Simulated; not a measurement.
## Stress against strain in ScPt

```yaml
crystal:
  lattice:
    - [3.27000, 0.00000, 0.00000]
    - [0.00000, 3.27000, 0.00000]
    - [0.00000, 0.00000, 3.27000]
  atoms:
    - { symbol: Sc, position: [0.50000, 0.50000, 0.50000] }
    - { symbol: Pt, position: [0.00000, 0.00000, 0.00000] }
```

Atom numbers follow the list: Sc1, Pt2.

Conventional cell: a = 3.270 Å, b = 3.270 Å, c = 3.270 Å, α = 90.00°, β = 90.00°, γ = 90.00°. Around Sc (atom 1) lie 8 Pt at 2.83 Å. Pt (atom 2) is surrounded by 8 Sc at 2.83 Å.

The cell comes from COD entry 1537628, which wasn't checked; take it as a given geometry.

Spin polarisation is left out, and whether a magnetic state lies lower isn't shown here.

Spin–orbit coupling is left out, though it moves levels of the heavy atoms by tenths of an eV or more.

All numbers below come from DFT, LDA, all-electron LAPW, scalar-relativistic.

Numerical set-up: a Γ-centred 10×10×10 k mesh, Fermi–Dirac smearing of 0.05 eV, basis error target 0.25 meV/atom, no spin polarisation.

The strain is applied along the Cartesian axes of the cell as listed (the other components stay zero). Fractional coordinates are held (clamped ions).

σ is the change of stress from the unstrained cell, whose pressure is -5.42 GPa (positive in compression); in σ tension is positive, so slopes are stress–strain coefficients at that pressure. In a metal the k mesh adds noise.

Only quantities that a quadratic follows smoothly over the whole series are listed; rougher ones are left out.

```
    εzz  σzz (GPa)  σxx (GPa)
-0.0200      -2.52      -3.00
 0.0000       0.00       0.00
 0.0100       1.35       1.34
 0.0200       2.64       2.63
```

Task: Fit the series and read off the stiffness at zero strain.

Result: Least-squares fits y = p0 + p1 x + p2 x² to the rows give σzz (GPa): p1 = 129, p2 = 110; σxx (GPa): p1 = 141, p2 = -440. So C11 = 129 GPa and C12 = 141 GPa, which gives B = (C11 + 2 C12)/3 = 137 GPa.

Task: One run, at εzz = -0.0100, is withheld. Predict its row.

Result: The fits give -1.26, -1.46; the run gave -1.37, -1.42.

Timing: 5 timed runs behind this (inputs of 2 atoms) took 28 to 37 s of wall time each (median 29 s), on one thread of Arm Neoverse V2 or Intel Xeon 6975P-C (Granite Rapids). Launch command: `dft run input.yaml --threads 1 --pin off --max-ram 3072MiB --backend cpu --events-out ev --progress --plain --runs-dir out`. The hosts were shared, and the program was a development build.
